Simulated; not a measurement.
Data sheet: PbSe (DFT)

PbSe:
```xyz
2
Lattice="3.7680 0.0000 0.0000 0.0000 3.7680 0.0000 0.0000 0.0000 3.7680" Properties=species:S:1:pos:R:3 pbc="T T T"
Pb     0.0000     0.0000     0.0000
Se     1.8840     1.8840     1.8840
```

Space group Pm-3m (No. 221), CsCl type; conventional cell a = 3.7680 Å, b = 3.7680 Å, c = 3.7680 Å, α = 90.00°, β = 90.00°, γ = 90.00°.

Method: plane-wave PAW r²SCAN. The cell and atoms are relaxed at this level. Other levels are named where they apply.

### Cell and energy

- Volume per atom = 26.75 Å³
- Density = 8.88 g/cm³
- Formation energy from the elements (no fitted shifts) = -0.41 eV/atom

### Electronic structure

- Electronic character: metallic (no gap)
- Density of states at the Fermi level: 0.18 states/eV per atom (mean over ±0.08 eV)

### Mechanics

* **Bulk modulus (Birch–Murnaghan fit)**: 53.2 GPa
* **Pressure derivative B′**: 3.0
* **Elastic constants (relaxed ions, GPa)**: C11 = 105, C12 = 27.4, C44 = 6.1
* **Mechanical stability**: stable (all eigenvalues of C positive)
* **Hill bulk and shear moduli**: 53.2 and 14.2 GPa
* **Young's modulus**: 39.1 GPa
* **Poisson's ratio**: 0.38
* **Debye temperature from the elastic constants**: 142 K

The cell is a constructed one: a structure type filled with these elements; the Crystallography Open Database copy checked does not list it. It is not the phase usual at ambient conditions (space group No. 225). The cell was relaxed with r²SCAN under the symmetry of its start; whether a distortion lowers the energy is not shown. As this level gives no gap, shear constants depend on the k-mesh and smearing (Fermi–Dirac, 0.1 eV here). The references are the lowest solids computed at this level, not always the standard phases. Scalar-relativistic: spin–orbit coupling is off unless named, which matters more the heavier the elements.

Potentials: the later of the program's two PAW sets.
